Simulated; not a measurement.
CdAg3 under strains and displacements

Level of theory: DFT PBE, scalar-relativistic, plane waves, PAW.

Settings: cutoff 420 eV, Γ-centred mesh 10×10×10 on the computed 4-atom cell, Gaussian smearing of 0.10 eV; no spin polarisation.

Reference cell:

```xyz
4
Lattice="4.1594 0.0000 0.0000 0.0000 4.1594 0.0000 0.0000 0.0000 4.1594" Properties=species:S:1:pos:R:3 pbc="T T T"
Cd    0.0000    0.0000    0.0000
Ag    0.0000    2.0797    2.0797
Ag    2.0797    0.0000    2.0797
Ag    2.0797    2.0797    0.0000
```

Each variant moves atoms of this cell by the vectors given, if any (Å), and then applies a symmetric strain (tensor components, Cartesian axes). The reference cell isn't relaxed at this level. Energies are per atom at zero smearing, counted from the lowest variant. Pressure is positive in compression.

1. strain (xx yy zz yz xz xy, %) 0.32 0.32 0.32 0.00 0.00 0.00
2. strain (xx yy zz yz xz xy, %) -1.11 -2.46 -1.93 -1.00 -0.08 -0.65; moves: Cd1 (-0.028, 0.021, -0.011); Ag2 (0.043, 0.026, 0.027); Ag3 (-0.013, -0.011, -0.072); Ag4 (-0.002, -0.035, 0.056)
3. strain (xx yy zz yz xz xy, %) -2.40 -2.40 -2.40 0.00 0.00 0.00
4. strain (xx yy zz yz xz xy, %) 4.83 4.83 4.83 0.00 0.00 0.00
5. strain (xx yy zz yz xz xy, %) 0.23 0.23 0.23 0.00 0.00 0.00

(1) Order the variants by energy, lowest first.

(2) Order them by pressure, highest first.

## Answers

(1) 1 (0.0 meV/atom), 5 (0.7 meV/atom), 4 (49.6 meV/atom), 2 (52.7 meV/atom), 3 (57.5 meV/atom). Neighbours within 1 meV/atom are level.

(2) 3 (11.74 GPa), 2 (9.84 GPa), 5 (2.18 GPa), 1 (1.91 GPa), 4 (-6.72 GPa).

Time and hardware: 5 timed runs behind this (PBE single point; inputs of 4 atoms) needed 9.1 s to 2 min of wall time each (median 9.3 s), on one thread (processor not recorded). Launch command: `dft run input.yaml --threads 1 --pin off --max-ram 1331MiB --backend cpu --events-out ev --progress --plain --runs-dir out`. The program was a development build.
